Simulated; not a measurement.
Here is an unrelaxed guess for W₂N₃.

```xyz
5
Lattice="3.9652 0.0000 0.0000 -1.9826 3.4340 0.0000 0.0000 0.0000 4.8454" Properties=species:S:1:pos:R:3 pbc="T T T"
W     0.0000    2.2893    0.7102
W     1.9826    1.1447    4.1352
N     0.0000    0.0000    0.0000
N     0.0000    2.2893    3.1402
N     1.9826    1.1447    1.7052
```

Method: DFT PBE, scalar-relativistic, plane waves, PAW. Cutoff 420 eV; k points 6×6×4 on the computed 5-atom cell (Γ-centred); Gaussian smearing, width 0.10 eV; no spin polarisation.

The zero of energy is the elements' standard structures at the same level (N₂ as a molecule); no fitted shifts are applied.

Q: Estimate its pressure, forces and energy as it stands.

A: The pressure is -43.7 GPa (the mean over three directions, positive in compression), the largest force is 2.87 eV/Å, and the energy is +0.98 eV/atom against the elements. The shortest distance is 2.40 Å.

Q: Is it a good guess?

A: A rough one: relaxing gains about 0.94 eV/atom (the start's value is from the coarse mesh, so the gain is rough) in 20 ionic steps and ends at +0.04 eV/atom on the finer mesh. The symmetry stays P-3m1 (No. 164). The volume per atom shrinks by 25.4 %, from 13.2 to 9.8 Å³. The shortest distance goes from 2.40 Å (W–N) to 2.10 Å (W–N). Conventional cell: a = 3.608 Å, c = 4.366 Å. W is surrounded by 8 N at 2.10–2.26 Å and 3 W at 2.73 Å; around N on a site of symmetry -3m lie 6 W at 2.26 Å and 6 N at 2.50 Å; N on a site of symmetry 3m has 5 W at 2.10–2.26 Å and 6 N at 2.50–2.63 Å.

The last run used a 12×12×8 mesh (in the run's order of axes) for its 5-atom cell and Gaussian smearing of 0.10 eV. These runs have no spin–orbit coupling, which can matter for W. The relaxation can't lower the symmetry of the start, and the grade says only how near the guess is to its own end. Symmetry constrained the relaxation, so the result can be a saddle point. Another cell of W2N3 relaxed alike, in P-4m2, lies 255 meV/atom lower, so this cell isn't the stable form at this level.

Wall time of the runs with 5 atoms in the input, where recorded: PBE single point (2 runs), 1.3 to 3.7 s each; PBE cell relaxation (3 runs), 14 to 52 s each. They ran on one thread of Intel Xeon 6975P-C (Granite Rapids). Launch command: `dft run input.yaml --threads 1 --pin off --max-ram 2560MiB --backend cpu --events-out ev --progress --plain --runs-dir out`. This isn't a like-for-like benchmark. The hosts were shared, so the times are rough. The program was a development build.
